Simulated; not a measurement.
Relaxed-ion elastic tensor of BeTe (rock salt, Fm-3m) in GPa (Voigt order), plane-wave PAW PBEsol; density 6.09 g/cm³, 18.63 Å³ per atom.

```
 126  45.9  45.9   0.0   0.0   0.0
45.9   126  45.9   0.0   0.0   0.0
45.9  45.9   126   0.0   0.0   0.0
 0.0   0.0   0.0  43.5   0.0   0.0
 0.0   0.0   0.0   0.0  43.5   0.0
 0.0   0.0   0.0   0.0   0.0  43.5
```

**Question.** Is the crystal mechanically stable?

**Answer.** Yes: the smallest eigenvalue of C is 43.5 GPa.

**Question.** Work out the Voigt, Reuss and Hill averages.

**Answer.** K_V = 72.7, K_R = 72.7, K_H = 72.7; G_V = 42.2, G_R = 42.1, G_H = 42.2 GPa.

**Question.** Give Young's modulus, Poisson's ratio, Pugh's ratio and the universal anisotropy index.

**Answer.** E = 9KG/(3K + G) = 106 GPa; ν = 0.26; K/G = 1.72 (near the Pugh limit of 1.75, no verdict); A_U = 5G_V/G_R + K_V/K_R − 6 = 0.01.

**Question.** Estimate the sound speeds and the Debye temperature.

**Answer.** v_l = √((K + 4G/3)/ρ) = 4600 m/s, v_t = √(G/ρ) = 2630 m/s, mean 2920 m/s; Θ = (h/k)(3n/4πV)^(1/3) v_m = 328 K.

**Question.** Give the Zener ratio and Young's modulus along [100], [110] and [111].

**Answer.** A = 2C44/(C11 − C12) = 1.08; 1/E = S11 − 2(S11 − S12 − S44/2)Γ with Γ = 0, 1/4, 1/3 gives 102, 107, 109 GPa.

**Question.** Solve the Christoffel equation for the three sound speeds along [100], [110], [111].

**Answer.** Eigenvalues of C_ijkl n_j n_l equal ρv². In km/s, slowest first: [100] 2.67, 2.67, 4.56; [110] 2.57, 2.67, 4.61; [111] 2.61, 2.61, 4.63.

The start of the workflow was typed in or built on a structure type; neither database checked (COD, Materials Project) lists it. COD files the formula under space group No. 216, so this cell is another polymorph or a model. Whether it is the stable phase at ambient conditions was not checked. The PBEsol relaxation kept the symmetry of its start. At this level the phase is dynamically unstable (imaginary phonons). As this level gives no gap, shear constants depend on the k-mesh and smearing (Fermi–Dirac, 0.1 eV here). Spin–orbit coupling is left out wherever it is not named.

Potentials: the earlier of the program's two PAW sets. The files were generated under PBE; for other functionals the program regenerates the frozen cores, and for LDA and PBEsol the local potential too.
